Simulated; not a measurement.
A run. Input:

Input:
```yaml
crystal:
  lattice:
    - [-2.868111669, 2.868111669, 5.1640146162]
    - [2.868111669, -2.868111669, 5.1640146162]
    - [2.868111669, 2.868111669, -5.1640146162]
  atoms:
    - { symbol: Na, position: [0.25, 0.25, 0.0] }
    - { symbol: Na, position: [0.75, 0.75, 0.0] }
    - { symbol: Br, position: [0.5, 0.0, 0.5] }
    - { symbol: Br, position: [0.0, 0.5, 0.5] }
    - { symbol: F, position: [0.7982019879, 0.2982019879, 0.8311902758] }
    - { symbol: F, position: [0.2017980121, 0.7017980121, 0.1688097242] }
    - { symbol: F, position: [0.2982019879, 0.4670117121, 0.5] }
    - { symbol: F, position: [0.7017980121, 0.5329882879, 0.5] }
    - { symbol: F, position: [0.4670117121, 0.9670117121, 0.1688097242] }
    - { symbol: F, position: [0.5329882879, 0.0329882879, 0.8311902758] }
    - { symbol: F, position: [0.9670117121, 0.7982019879, 0.5] }
    - { symbol: F, position: [0.0329882879, 0.2017980121, 0.5] }
kpoints:
  mp_grid: { grid: [7, 7, 7] }
hamiltonian:
  xc: r2scan
  pseudopotentials: { kind: paw }
scf:
  occupations: { method: gaussian, width: 0.01 }
relax:
  f_tol: 0.01
  max_steps: 60
  cell: { stress_tol: 0.015 }
output: { eigenvalues: true }
```

Output (shortened):

```
Pseudopotential: Na, paw, valence charge 9
Pseudopotential: Br, paw, valence charge 7
Pseudopotential: F, paw, valence charge 7
Functional definition: r2SCAN
Crystal: 12 atoms, lattice volume = 169.918 Å³
Basis set: ecut = 500 eV, 4267 PW (Γ), exchange–correlation on 192×192×192 points (64 copies of the dense FFT grid, shifted against one another)
Bands: 56, of which v1, the nominal top of the filled ones, is band 44 counted from 1 (43 counted from 0)
Symmetry: 16 space group operations
Space group: I4/mcm (ITA 140), of the structure as read, at distance tolerance 5.5e-5 Å
k-points: 40 of 343
SCF iter   1: F=—  HF=-15037.799812 eV  |F-HF|=—  |Δ(HF+E_count)|=         —  Δρ=9.05e-3  dr2=1.24e-1  dr2_τ=3.28e-1  ethr=1.77e-3  ⟨swp⟩=8.2  Hψ=9728  notcnv=0
preconditioner: auto → Resta (q_TF=auto, 2.445 Å⁻¹)
SCF iter   2: F=—  HF=-15037.903333 eV  |F-HF|=—  |Δ(HF+E_count)|=   1.04e-1  Δρ=3.89e-3  dr2=7.02e-3  dr2_τ=3.64e-3  ethr=1.41e-4  ⟨swp⟩=3.0  Hψ=4500  notcnv=0  defer=320
SCF iter   3: F=—  HF=-15037.904342 eV  |F-HF|=—  |Δ(HF+E_count)|=   1.01e-3  Δρ=1.62e-3  dr2=2.12e-3  dr2_τ=3.50e-4  ethr=7.97e-6  ⟨swp⟩=2.3  Hψ=3502  notcnv=0  defer=320
SCF iter   4: F=—  HF=-15037.904445 eV  |F-HF|=—  |Δ(HF+E_count)|=   1.03e-4  Δρ=3.61e-4  dr2=1.07e-4  dr2_τ=1.43e-5  ethr=2.41e-6  ⟨swp⟩=2.9  Hψ=3559  notcnv=0  defer=320
SCF iter   5: F=—  HF=-15037.904465 eV  |F-HF|=—  |Δ(HF+E_count)|=   1.96e-5  Δρ=5.38e-5  dr2=5.01e-6  dr2_τ=6.77e-7  ethr=1.22e-7  ⟨swp⟩=2.0  Hψ=2850  notcnv=0  defer=320
SCF iter   6: F=—  HF=-15037.904411 eV  |F-HF|=—  |Δ(HF+E_count)|=   5.41e-5  Δρ=1.20e-5  dr2=3.34e-7  dr2_τ=2.56e-8  ethr=5.70e-9  ⟨swp⟩=2.4  Hψ=3453  notcnv=0  defer=320
SCF iter   7: F=-15037.904411 eV  HF=-15037.904411 eV  |F-HF|=3.46e-8  |Δ(HF+E_count)|=   6.32e-7  Δρ=2.55e-6  dr2=1.63e-8  dr2_τ=8.02e-10  ethr=1.14e-10  ⟨swp⟩=12.2  Hψ=11863  notcnv=0
SCF 1 converged in 7 iterations: F = -15037.904411 eV  dr2 = 1.63e-8
relax step   1: F+E_penalty+E_count = -15037.90441144 eV  Δ(F+E_penalty+E_count) = +0.000e0 eV  max|allowed force component| = 1.039e-3 eV/Å  Δτ_max = 0.0000 Å  P = +0.001 GPa  Ω = 169.918 Å³  (7 SCF iters, dr2 threshold 1.00e-7 eV, accepted)
Crystal: 12 atoms, lattice volume = 169.923 Å³
iter 1 solved again at ethr=8.86e-10 eV; its pass at ethr=3.10e-3 eV (dr2=7.80e-7 eV) is discarded
SCF iter   1: F=—  HF=-15037.904401 eV  |F-HF|=—  |Δ(HF+E_count)|=         —  Δρ=5.46e-5  dr2=8.95e-7  dr2_τ=2.46e-5  ethr=8.86e-10  ⟨swp⟩=3.1  Hψ=9641  notcnv=0
preconditioner: auto → Resta (q_TF=auto, 2.445 Å⁻¹)
SCF iter   2: F=—  HF=-15037.904409 eV  |F-HF|=—  |Δ(HF+E_count)|=   8.33e-6  Δρ=2.90e-5  dr2=2.77e-7  dr2_τ=5.15e-8  ethr=8.86e-10  ⟨swp⟩=2.0  Hψ=4000  notcnv=0
SCF iter   3: F=—  HF=-15037.904409 eV  |F-HF|=—  |Δ(HF+E_count)|=   1.13e-7  Δρ=5.19e-6  dr2=2.38e-8  dr2_τ=5.84e-9  ethr=3.15e-10  ⟨swp⟩=3.0  Hψ=4603  notcnv=0
SCF iter   4: F=—  HF=-15037.904409 eV  |F-HF|=—  |Δ(HF+E_count)|=   8.42e-9  Δρ=2.31e-6  dr2=3.56e-9  dr2_τ=5.89e-10  ethr=2.70e-11  ⟨swp⟩=2.1  Hψ=3178  notcnv=0
SCF iter   5: F=—  HF=-15037.904409 eV  |F-HF|=—  |Δ(HF+E_count)|=   1.71e-9  Δρ=1.12e-6  dr2=9.77e-10  dr2_τ=1.17e-10  ethr=1.00e-12  ⟨swp⟩=5.0  Hψ=7929  notcnv=0
SCF iter   6: F=-15037.904409 eV  HF=-15037.904409 eV  |F-HF|=3.64e-12  |Δ(HF+E_count)|=  5.09e-10  Δρ=1.68e-7  dr2=2.71e-11  dr2_τ=2.62e-12  ethr=1.00e-12  ⟨swp⟩=4.0  Hψ=6956  notcnv=0
SCF 2 converged in 6 iterations: F = -15037.904409 eV  dr2 = 2.71e-11
relax step   2: F+E_penalty+E_count = -15037.90440943 eV  Δ(F+E_penalty+E_count) = +2.003e-6 eV  max|allowed force component| = 5.062e-5 eV/Å  Δτ_max = 0.0002 Å  P = -0.001 GPa  Ω = 169.923 Å³  energy of the carried Pulay correction = -6.296e-6 eV  (6 SCF …
Crystal: 12 atoms, lattice volume = 169.923 Å³
iter 1 solved again at ethr=1.99e-7 eV; its pass at ethr=3.10e-3 eV (dr2=1.76e-4 eV) is discarded
SCF iter   1: F=—  HF=-15037.904470 eV  |F-HF|=—  |Δ(HF+E_count)|=         —  Δρ=1.06e-6  dr2=5.98e-10  dr2_τ=6.40e-10  ethr=1.99e-7  ⟨swp⟩=4.2  Hψ=17666  notcnv=0
preconditioner: auto → Resta (q_TF=auto, 2.445 Å⁻¹)
SCF iter   2: F=—  HF=-15037.904415 eV  |F-HF|=—  |Δ(HF+E_count)|=   5.41e-5  Δρ=6.42e-7  dr2=2.05e-10  dr2_τ=1.67e-10  ethr=1.00e-12  ⟨swp⟩=4.6  Hψ=6946  notcnv=0
SCF iter   3: F=—  HF=-15037.904415 eV  |F-HF|=—  |Δ(HF+E_count)|=  2.18e-11  Δρ=4.27e-7  dr2=8.87e-11  dr2_τ=4.58e-11  ethr=1.00e-12  ⟨swp⟩=1.0  Hψ=2240  notcnv=0
SCF iter   4: F=-15037.904415 eV  HF=-15037.904415 eV  |F-HF|=7.28e-12  |Δ(HF+E_count)|=  3.27e-11  Δρ=8.28e-8  dr2=5.87e-12  dr2_τ=1.48e-12  ethr=1.00e-12  ⟨swp⟩=5.8  Hψ=11107  notcnv=0
SCF 3 converged in 4 iterations: F = -15037.904415 eV  dr2 = 5.87e-12
relax step   3: F+E_penalty+E_count = -15037.90441545 eV  Δ(F+E_penalty+E_count) = -6.021e-6 eV  max|allowed force component| = 5.395e-5 eV/Å  Δτ_max = 0.0000 Å  P = -0.001 GPa  Ω = 169.923 Å³  stress off target by 4.85e-3 GPa  SCF on the basis re-selected at …
basis re-selected at this cell: Δ(F+E_penalty+E_count) = -6.021e-6 eV, ΔP =  0.000 GPa vs the last step
the relaxation is at rest under the 16 symmetry operations that the run kept from its start: a minimum is not shown …
SCF converged after 4 iterations
Stability not checked: this state was not tested for a lower state beside it, because too few of the mixer's solves of this state at the end of the SCF gave a …
Free energy (F): -15037.904415 eV
Harris-Foulkes:  -15037.904415 eV  (|F-HF|=7.28e-12)
Internal energy: -15037.904415 eV  (E = F + TS)
E sigma→0 (E₀):  -15037.904415 eV
Fermi energy:    3.322469 eV
--- Per-component energies (eV) ---
  E_band       = -919.392135
  E_kinetic    = 2157.344152
  E_local      = -7832.227673  (includes V_loc(G=0)·N_el)
  E_nonlocal   = 954.725567
  E_hartree    = 2824.444080
  E_xc         = -1197.965097
  E_vxc        = -1258.322173  (∫ρ·V_xc dr)
  E_paw        = -6700.069276  (= ΣΔE_a)
  E_vpaw       = -680.735622  (= ΣTr[D̂ρ^β])
  E_aug_tail   = 0.008758  (compensation charges beyond the density's cutoff)
  E_vtau       = 90.926569  (kinetic-family band-sum trace: ∫τ·v_τ [+ j·A + Jᵃ·Aᵃ] dr)
  E_ewald      = -5243.544873
  E_core_change = -0.620054  (= ΣΔE_core)
  E_smearing   =  0.000000  (= −TS)
  E_closure    =  0.000000  (closes the sum)
  Σ components = -15037.904415   (vs F -15037.904415, Δ=0.00e0)
  [band-id]    e_kinetic+e_local+e_nonlocal+2·e_hartree+e_vxc+e_vpaw+e_augmentation_tail+e_vtau = -919.392261   (vs E_band -919.392135, Δ=-1.26e-4)
--- Forces (eV/Å), atoms counted from 1 ---
  atom   1  Na     0.00000000     0.00000000     0.00000000
  atom   2  Na     0.00000000     0.00000000     0.00000000
  atom   3  Br     0.00000000     0.00000000     0.00000000
  atom   4  Br     0.00000000     0.00000000     0.00000000
  atom   5  F     -0.00003064    -0.00003064     0.00005395
  atom   6  F      0.00003064     0.00003064    -0.00005395
  atom   7  F      0.00003064    -0.00003064     0.00005395
  atom   8  F     -0.00003064     0.00003064    -0.00005395
  atom   9  F      0.00003064     0.00003064     0.00005395
  atom  10  F     -0.00003064    -0.00003064    -0.00005395
  atom  11  F     -0.00003064     0.00003064     0.00005395
  atom  12  F      0.00003064    -0.00003064    -0.00005395
  max |Σ_I F_I| component: 6.94e-18 eV/Å
--- Stress (GPa, compression-positive) ---
       -0.003349       0.000000       0.000000
        0.000000      -0.003349       0.000000
        0.000000       0.000000       0.004850
  P = ⅓ Tr σ = -0.0006 GPa (-0.006 kbar)
--- Band table (eV; the first three rows and the last of 40) ---
  k-point 0: bands = ["-49.0541", "-49.0537", "-22.5346", "-22.1909", "-21.6455", "-21.5258", "-21.5258", "-21.4827", "-21.3231", "-21.3231", "-19.4938", "-19.4520", "-19.4503", "-19.4503", "-19.3986", "-19.3986", "-13.5251", "-13.3375", "-5.1188", "-4.7529", …
  k-point 1: bands = ["-49.0541", "-49.0537", "-22.5107", "-22.2124", "-21.6306", "-21.5388", "-21.5371", "-21.5285", "-21.3141", "-21.2773", "-19.4903", "-19.4559", "-19.4508", "-19.4462", "-19.4093", "-19.3989", "-13.4961", "-13.3462", "-5.0946", "-4.8396", …
  k-point 2: bands = ["-49.0540", "-49.0538", "-22.4550", "-22.2561", "-21.6418", "-21.5701", "-21.5692", "-21.5344", "-21.2934", "-21.2248", "-19.4816", "-19.4627", "-19.4526", "-19.4373", "-19.4335", "-19.4010", "-13.4354", "-13.3597", "-5.0670", "-5.0242", …
  k-point 39: bands = ["-49.0541", "-49.0537", "-22.4120", "-22.2188", "-21.7720", "-21.6402", "-21.6302", "-21.4931", "-21.1934", "-21.1851", "-19.4913", "-19.4691", "-19.4473", "-19.4458", "-19.4151", "-19.4128", "-13.4495", "-13.2351", "-5.3881", …
--- Relaxed structure (2 steps of the walk, 2 accepted, 1 SCFs on fresh bases) ---
  F+E_penalty+E_count = -15037.90441545 eV   max|allowed force component| = 5.395e-5 eV/Å   (the final SCF, on the basis selected at the relaxed cell)
  cell:  # Å, volume = 169.9233 Å³
    - [-2.86789666100444, 2.86789666100444, 5.1649465777437324]
    - [2.86789666100444, -2.86789666100444, 5.1649465777437324]
    - [2.86789666100444, 2.86789666100444, -5.1649465777437324]
  atoms:
    - { symbol: Na, position: [0.25, 0.25, 0.0] }
    - { symbol: Na, position: [0.7500000000000001, 0.7500000000000001, 0.0] }
    - { symbol: Br, position: [0.5, 0.0, 0.5] }
    - { symbol: Br, position: [0.0, 0.5, 0.5] }
    - { symbol: F, position: [0.798182875071798, 0.29818287507179797, 0.8311399335171143] }
    - { symbol: F, position: [0.201817124928202, 0.7018171249282021, 0.1688600664828858] }
    - { symbol: F, position: [0.29818287507179797, 0.46704294155468373, 0.5] }
    - { symbol: F, position: [0.7018171249282021, 0.5329570584453163, 0.5] }
    - { symbol: F, position: [0.46704294155468373, 0.9670429415546838, 0.1688600664828858] }
    - { symbol: F, position: [0.5329570584453163, 0.03295705844531624, 0.8311399335171143] }
    - { symbol: F, position: [0.967042941554684, 0.7981828750717981, 0.5] }
    - { symbol: F, position: [0.03295705844531627, 0.20181712492820203, 0.5] }
```

Cost: very roughly 100 core-seconds on shared cores.

The first step of the workflow began from a Materials Project structure, measured or hypothetical; the Crystallography Open Database copy checked does not list it. Its standing as an ambient phase is unchecked. The r²SCAN relaxation kept the symmetry of its start; its stability against distortions is not shown here. Scalar-relativistic: spin–orbit coupling is off unless named, which matters more the heavier the elements.

Potentials: the later of the program's two PAW sets.

The program is a plane-wave DFT code.
